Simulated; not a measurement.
In PBE in a plane-wave PAW code, La$_{2}$TaReN$_{6}$ in the cubic phase (Fm-3m; La on 8c, Ta on 4b, Re on 4a, N on 24e) relaxes to a = 8.049 Å. La has 12 nearest neighbours from 2.85 Å (cuboctahedral); Ta has 6 nearest neighbours from 2.05 Å (octahedral); Re has 6 nearest neighbours from 1.97 Å (octahedral). Its formation energy from the elements is -0.92 eV/atom, with no fitted shifts.

Electronic character: metallic (no gap). Gap from PBE with spin–orbit coupling: none (metallic). The magnetic state found is non-magnetic (starting moments vanished).

The bulk modulus is 231 GPa.

The start of the workflow was typed in or built on a structure type; neither database checked (COD, Materials Project) lists it. Its standing as an ambient phase is unchecked. The cell keeps a stress of up to 0.2 GPa. Symmetry was held in the PBE relaxation; its stability against distortions is not shown here. The workflow began spin-polarised and lost its moments. The references are the lowest solids computed at this level, not always the standard phases (solids in place of the gases). Spin–orbit coupling is left out wherever it is not named.

Potentials: the later of the program's two PAW sets.
